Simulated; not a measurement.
ThCl₂ in the MoSi2-type structure: a workflow

Method: PBEsol, scalar-relativistic; no spin polarisation; PAW, 420 eV, 12×12×12 k-mesh, Gaussian smearing of 0.05 eV; PAW files: the program's generated set soft_2.

This is a trial structure made by placing the elements on a prototype's sites, so it needn't be the stable form.

The first cell:

```yaml
crystal:
  lattice:
    - [-1.93555, 1.93555, 4.73735]
    - [1.93555, -1.93555, 4.73735]
    - [1.93555, 1.93555, -4.73735]
  atoms:
    - { symbol: Th, position: [0.00000, 0.00000, 0.00000] }
    - { symbol: Cl, position: [0.33530, 0.33530, 0.00000] }
    - { symbol: Cl, position: [0.66470, 0.66470, 0.00000] }
```

The runs in order:

| run | level | k-mesh | kind | V (Å³/atom) | P (GPa) | E − E(final) (meV/atom) | gap on the mesh (eV) |
| --- | --- | --- | --- | --- | --- | --- | --- |
| 1 | PBEsol | 8×8×8 | fixed cell | 23.66 | -7.4 | – | metal |
| 2 | PBEsol | 8×8×8 | shape and atoms relaxed, volume fixed | 23.66 | -0.5 | – | metal |
| 3 | PBEsol | 8×8×8 | shape and atoms relaxed, volume fixed | 23.57 | -0.2 | – | metal |
| 4 | PBEsol | 12×12×12 | shape and atoms relaxed, volume fixed | 23.57 | -0.1 | 0.0 | metal |
| 5 | PBEsol | 12×12×12 | shape and atoms relaxed, volume fixed | 23.47 | 0.0 | 0.0 | metal |

Cell and atoms are those of this level's equilibrium.

The final structure (symmetry read at 0.01 Å). It takes space group I4/mmm (No. 139, tetragonal). The conventional cell has a = 3.489 Å, b = 3.489 Å, c = 11.573 Å, α = 90.00°, β = 90.00°, γ = 90.00°. Th (site symmetry 4/mmm) is surrounded by 8 Cl at 2.94 Å. Around Cl (site symmetry 4mm) lie 4 Th at 2.94 Å and 1 Cl at 3.19 Å. (Neighbours are counted to 15 % beyond the shortest distance.)

At the final geometry the gap, band path included, is zero (metallic). Against the elements' standard states, run alike and uncorrected, the formation energy is -1.67 eV/atom. The runs in the table took roughly 2.3 core-minutes.

**Reading the result.**

A formal count (Th⁴⁺, Cl⁻) leaves 2 electrons a formula unit beyond the anions' closed shells. They go into the bands above the anion p states, which fits the metal found.

For elements this heavy, spin–orbit coupling would shift levels and gaps; it isn't included here. The structure is layered, and this functional has no dispersion term, so the layers' spacing is poorly fixed, often too long, and so is what hangs on it. Compounds of this kind are often insulators, so the metal found may come from the functional, which lacks a U or exact exchange, or from the structure.
